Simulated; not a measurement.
B4C in space group Cm (No. 8; Pearson symbol mS30) under volume change, plane-wave PAW r²SCAN, shape and atoms relaxed at each volume.

| V (Å³/atom) | E − E(relaxed) (meV/atom) | P (GPa) | gap on the k-mesh (eV) |
|---|---|---|---|
| 6.565 | 51.4 | 27.18 | 3.14 |
| 6.781 | [?] | [?] | [?] |
| 6.998 | 5.2 | 7.88 | 3.20 |
| 7.214 | 0.0 | 0.00 | 3.22 |
| 7.431 | 4.8 | -6.88 | 3.23 |
| 7.647 | 18.2 | -12.91 | 3.23 |
| 7.864 | [?] | [?] | [?] |

Some entries are withheld; supply them.


- 7.864, E − E(relaxed) (meV/atom): 39.3
- 7.864, P (GPa): -18.17
- 7.864, gap on the k-mesh (eV): 3.24
- 6.781, E − E(relaxed) (meV/atom): 21.8
- 6.781, P (GPa): 16.88
- 6.781, gap on the k-mesh (eV): 3.17

What does a third-order Birch–Murnaghan fit give for V₀, B₀ and B′?

V₀ = 7.21 Å³/atom, B₀ = 245 GPa, B′ = 3.5.

How does the gap respond to pressure near equilibrium?

dE_g/d ln V ≈ 0.5 eV, so dE_g/dP = −(dE_g/d ln V)/B₀ ≈ -2.0 meV/GPa (for the gap sampled on this mesh).

The first step of the workflow began from a Materials Project structure, measured or hypothetical; the Crystallography Open Database copy checked does not list it. Its standing as an ambient phase is unchecked. Symmetry was held in the r²SCAN relaxation; of distortions, only those at the zone centre were tested.

Potentials: the earlier of the program's two PAW sets. The files were generated under PBE; for other functionals the program regenerates the frozen cores, and for LDA and PBEsol the local potential too.
